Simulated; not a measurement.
KLuS$_{2}$:
```
CELL_PARAMETERS angstrom
      1.95449     1.12843     7.23696
     -1.95449     1.12843     7.23696
      0.00000    -2.25685     7.23696
ATOMIC_POSITIONS crystal
  Lu 0.50000 0.50000 0.50000
  K  0.00000 0.00000 0.00000
  S  0.23341 0.23341 0.23341
  S  0.76659 0.76659 0.76659
```

Relaxed with PBEsol. Special points in fractions of this cell's reciprocal vectors: Γ (0.000, 0.000, 0.000); T (0.500, 0.500, 0.500); H2 (0.817, 0.183, 0.500); H0 (0.500, -0.183, 0.183); L (0.500, 0.000, 0.000); S0 (0.341, -0.341, 0.000); S2 (0.659, 0.000, 0.341); F (0.500, 0.000, 0.500).

Task: List the band energies nearest the valence-band maximum at these points for the unnamed program at the PBEsol level (PAW).

Result: In eV from the valence-band maximum; about four levels below and three above (degenerate sets whole), none deeper than 8.9 eV; points with the same levels are listed once.

```tsv
k	below	above
Γ	-1.82 -1.82 -0.36 0.00 0.00	3.49 3.62 3.62
T	-1.77 -1.77 -1.25 -0.12 -0.12	3.70 3.70 3.70
H2	-2.46 -1.52 -1.47 -1.44	3.71 4.49 4.91
L	-1.66 -1.59 -1.34 -0.97	2.59 4.64 5.29
S0	-2.49 -1.50 -1.49 -1.45	3.74 4.68 4.72
F	-1.77 -1.67 -0.95 -0.87	2.10 4.86 5.31
```

Space group R-3m. The workflow started from an entry of the Crystallography Open Database (COD, 301 K). Its standing as an ambient phase is unchecked. The PBEsol relaxation kept the symmetry of its start; of distortions, only those at the zone centre were tested. Spin–orbit coupling is left out wherever it is not named.

Potentials: the later of the program's two PAW sets.
